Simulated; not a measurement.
KNbO3:
```
CELL_PARAMETERS angstrom
      3.99622     0.00000     0.00000
      0.00000     3.99622     0.00000
      0.00000     0.00000     3.99622
ATOMIC_POSITIONS crystal
  K  0.00000 0.00000 0.00000
  Nb 0.50000 0.50000 0.50000
  O  0.00000 0.50000 0.50000
  O  0.50000 0.50000 0.00000
  O  0.50000 0.00000 0.50000
```

Relaxed with r²SCAN. Special points in fractions of this cell's reciprocal vectors: Γ (0.000, 0.000, 0.000); X (0.000, 0.500, 0.000); M (0.500, 0.500, 0.000); R (0.500, 0.500, 0.500).

Question: List the band energies nearest the valence-band maximum at these points for the unnamed program at the r²SCAN with spin–orbit coupling level (PAW).

Answer: In eV from the valence-band maximum; about four levels below and three above (degenerate sets whole), none deeper than 8.9 eV; points with the same levels are listed once.

```json
[
 {"k": "Γ", "below": "-0.66 -0.66 -0.66 -0.66", "above": "1.90 1.90 1.90 1.90"},
 {"k": "X", "below": "-0.93 -0.93 -0.86 -0.86", "above": "2.05 2.05 4.52 4.52"},
 {"k": "M", "below": "-1.45 -1.45 -0.04 -0.04", "above": "4.55 4.55 4.63 4.63"},
 {"k": "R", "below": "0.00 0.00 0.00 0.00", "above": "5.74 5.74 5.74 5.74"}
]
```

Space group Pm-3m (cubic perovskite). This is a known high-temperature phase of the composition, computed here at zero pressure and temperature. Symmetry was held in the r²SCAN relaxation. At this level the phase is dynamically unstable (imaginary phonons). The run is not spin-polarised.

Potentials: the later of the program's two PAW sets.
